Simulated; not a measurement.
## Computed properties of CoPtRh

CoPtRh:
```yaml
crystal:
  lattice:
    - [2.68771, 0.00000, 0.00000]
    - [-1.34386, 2.32763, 0.00000]
    - [0.00000, 0.00000, 6.54111]
  atoms:
    - { symbol: Co, position: [0.00000, 0.00000, 0.99352] }
    - { symbol: Pt, position: [0.33333, 0.66667, 0.32092] }
    - { symbol: Rh, position: [0.66667, 0.33333, 0.68556] }
```
The run is spin-polarised; directions of the spins, atom by atom: ↑ ↑ ↑.

Space group P3m1 (No. 156); conventional cell a = 2.6877 Å, b = 2.6877 Å, c = 6.5411 Å, α = 90.00°, β = 90.00°, γ = 120.00°.

Method: plane-wave PAW r²SCAN. The cell and atoms are relaxed at this level. Other levels are named where they apply.

**Cell and energy**

```
Property                                                        Value
-----------------------------------------------------  --------------
Volume per atom                                              13.64 Å³
Density                                                   14.48 g/cm³
Formation energy from the elements (no fitted shifts)  -0.034 eV/atom
```

**Electronic structure**

```
Item                                                                         Value
------------------------------------  --------------------------------------------
Electronic character                                             metallic (no gap)
Density of states at the Fermi level  0.71 states/eV per atom (mean over ±0.08 eV)
```

**Magnetism**

```
Item                      Result
--------------  ----------------
Magnetic order     ferromagnetic
Net moment      1.11 μB per atom
```

**Charges**

```
Item                                    Value
-------------  ------------------------------
Bader charges  Co +0.44, Pt -0.32, Rh -0.12 e
```

The start of the workflow was typed in or built on a structure type; neither database checked (COD, Materials Project) lists it. Whether it is the stable phase at ambient conditions was not checked. The r²SCAN relaxation kept the symmetry of its start; whether a distortion lowers the energy is not shown. The final state is ferromagnetic, chosen from 3 collinear starts compared on coarse meshes (ties went to the first, and starts can fall back to one state), not a proven ground state. Other orbital occupations within this spin state were not tried. For itinerant 3d metals, meta-GGAs of the SCAN family and hybrids are commonly reported to give too large moments. Axis ratios of metals converge slowly with the k-mesh, so a and c are less sure than the volume. The references are the lowest solids computed at this level, not always the standard phases. Spin–orbit coupling is left out wherever it is not named.

Potentials: the earlier of the program's two PAW sets.
